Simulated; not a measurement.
With DFT-r²SCAN+D4 with PAW potentials, Bi₂TeSe₂ in the trigonal phase (R-3m; Bi on 6c, Te on 3a, Se on 6c) relaxes to a = 4.242 Å, c = 29.986 Å. Te has 6 nearest neighbours from 3.24 Å (octahedral); Se has 3 nearest neighbours from 2.87 Å (trigonal pyramidal). Its formation energy from the elements is -0.35 eV/atom, with no fitted shifts.

It is gapped at this level: 1.03 eV (direct). The valence maximum lies at Γ and the conduction minimum at Γ. The electron mass is 0.11, 0.11, 1.7 mₑ (principal values). The hole mass is 0.27, 0.27, 1.3 mₑ (principal values).

An equation-of-state fit gives a bulk modulus of 25.8 GPa. Bader charges are Bi +1.01, Te -0.70, Se -0.66 e.

The first step of the workflow began from a Materials Project structure, measured or hypothetical; the Crystallography Open Database files this formula in space group No. 166, but the cells were not matched. Its standing as an ambient phase is unchecked. The r²SCAN+D4 relaxation kept the symmetry of its start; whether a distortion lowers the energy is not shown. The references are the lowest solids computed at this level, not always the standard phases. Spin–orbit coupling is left out wherever it is not named.

Potentials: the later of the program's two PAW sets.
